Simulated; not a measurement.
Ba2ZnN2:
```
Ba2ZnN2
1.0
   -2.06216     2.06216     6.39737
    2.06216    -2.06216     6.39737
    2.06216     2.06216    -6.39737
Ba Zn N
2 1 2
Direct
  0.65547   0.65547   0.00000
  0.34453   0.34453   0.00000
  0.00000   0.00000   0.00000
  0.85807   0.85807   0.00000
  0.14193   0.14193   0.00000
```

Cartesian axes are those of the cell as given.

### Question
Give the high-frequency dielectric tensor and the Born effective charge tensors of the independent atoms from DFPT, PBEsol in a plane-wave PAW code.

### Answer

ε∞:
```
6.03  0.00  0.00
0.00  6.03  0.00
0.00  0.00  10.8
```
Z* of atom 1 (Ba), rows: field, columns: displacement, in e:
```
2.68  0.00  0.00
0.00  2.68  0.00
0.00  0.00  3.72
```
Z* of atom 3 (Zn), rows: field, columns: displacement, in e:
```
-0.30   0.00   0.00
 0.00  -0.30   0.00
 0.00   0.00   2.47
```
Z* of atom 4 (N), rows: field, columns: displacement, in e:
```
-2.53   0.00   0.00
 0.00  -2.53   0.00
 0.00   0.00  -4.96
```

Static charges for comparison (Bader): Ba1 +1.31, Zn3 +0.49, N4 -1.55 e. Born charges measure polarisation by displacement and can exceed these by far.

Space group I4/mmm. The workflow started from a Materials Project entry (that database holds measured and hypothetical structures alike); the Crystallography Open Database files this formula in space group No. 139, but the cells were not matched. Whether it is the stable phase at ambient conditions was not checked. The cell was relaxed with PBEsol under the symmetry of its start; its stability against distortions is not shown here. Spin–orbit coupling is left out wherever it is not named.

Potentials: the later of the program's two PAW sets.
